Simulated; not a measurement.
HfP$_{4}$Si$_{2}$:
```xyz
7
Lattice="3.6173 0.0000 0.0000 -1.8086 3.1326 0.0000 0.0000 0.0000 45.0000" Properties=species:S:1:pos:R:3 pbc="T T F"
P      0.0000     2.0884    17.7875
Si     1.8086     1.0442    18.7494
P      1.8086     1.0442    20.9738
Hf     0.0000     0.0000    22.5000
P      0.0000     2.0884    24.0262
Si     0.0000     2.0884    26.2506
P      1.8086     1.0442    27.2125
```
The layer is periodic in x and y and isolated along z.

In-plane strain on the PBE-relaxed layer, atoms relaxed; PBE in a plane-wave PAW code. Strained cells keep their symmetry and size, so buckling under compression is not allowed; words on stability below refer to the unstrained layer.

```csv
strain x / y (%),ΔE (meV/atom),tension xx (N/m),tension yy (N/m),thickness (Å),work function (eV)
-4 / -4,35.4,-9.35,-9.35,9.66,4.82
-2 / -2,8.6,-4.40,-4.40,9.54,4.92
-1 / 0,0.8,-1.66,-0.47,9.45,5.00
0 / 0,0.0,-0.01,-0.01,9.42,5.02
1 / 0,0.8,1.64,0.42,9.40,5.04
2 / 2,8.3,3.98,3.98,9.32,5.10
4 / 4,32.2,7.40,7.40,9.23,5.17
```

Space group P-3m1 (MA2Z4 (octahedral core, outer Z over the far inner Z)-type). The layer was typed in or built on a layer type; whether it exists free-standing was not checked. The PBE relaxation kept the symmetry of its start; its stability against distortions is not shown here. No spin polarisation was allowed. Scalar-relativistic: spin–orbit coupling is off unless named, which matters more the heavier the elements.

Potentials: the later of the program's two PAW sets.
